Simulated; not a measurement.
A relaxed structure of BaF2 is spoiled in several ways and relaxed again each time (noise and exchanges are one random draw each; pressure is positive under compression). The numbers are results of PBE (plane waves to 420 eV, PAW, scalar-relativistic), not measurements.

```cif
data_Ba4F8
_chemical_formula_sum 'Ba4 F8'
_space_group_name_H-M_alt 'Fm-3m'
_space_group_IT_number 225
_space_group_name_Hall '-F 4 2 3'
_cell_length_a 6.24626
_cell_length_b 6.24626
_cell_length_c 6.24626
_cell_angle_alpha 90.000
_cell_angle_beta 90.000
_cell_angle_gamma 90.000
loop_
_atom_site_label
_atom_site_type_symbol
_atom_site_symmetry_multiplicity
_atom_site_Wyckoff_symbol
_atom_site_fract_x
_atom_site_fract_y
_atom_site_fract_z
_atom_site_occupancy
Ba1 Ba 4 a 0.00000 0.00000 0.00000 1
F1 F 8 c 0.25000 0.25000 0.25000 1
```
(The calculation used a cell of 3 atoms; values per cell refer to that cell.)

| change | first pressure (GPa) | largest first force (eV/Å) | released (eV/atom) | moves | outcome | final group | E − E(parent) (eV/atom) |
|---|---|---|---|---|---|---|---|
| with one F and one Ba atom exchanged in a cell of 6 atoms | – | – | 2.8 | 17 | trapped higher | R3m | +0.171 |
| with every coordinate shifted by Gaussian noise of σ = 0.3 Å | 9.1 | 3.99 | 0.44 | 5 | returns to the parent | Fm-3m | 0.000 |
| deformed by the Cartesian strain tensor (xx, yy, zz, yz, xz, xy) = (-0.032, -0.097, 0.012, -0.048, 0.065, 0.134) | … | 3.66 | … | 14 | … | … | … |

Some entries are withheld; supply them.


- deformed by the Cartesian strain tensor (xx, yy, zz, yz, xz, xy) = (-0.032, -0.097, 0.012, -0.048, 0.065, 0.134), first pressure (GPa): 23.1
- deformed by the Cartesian strain tensor (xx, yy, zz, yz, xz, xy) = (-0.032, -0.097, 0.012, -0.048, 0.065, 0.134), released (eV/atom): 0.57
- deformed by the Cartesian strain tensor (xx, yy, zz, yz, xz, xy) = (-0.032, -0.097, 0.012, -0.048, 0.065, 0.134), outcome: returns to the parent
- deformed by the Cartesian strain tensor (xx, yy, zz, yz, xz, xy) = (-0.032, -0.097, 0.012, -0.048, 0.065, 0.134), final group: Fm-3m
- deformed by the Cartesian strain tensor (xx, yy, zz, yz, xz, xy) = (-0.032, -0.097, 0.012, -0.048, 0.065, 0.134), E − E(parent) (eV/atom): 0.000

First-step values come from each run's starting, coarser k-mesh (7×7×7, 8×7×6). Each cell has its own k-point mesh; energy differences are given only to the digits this allows. No spin polarisation in the result.
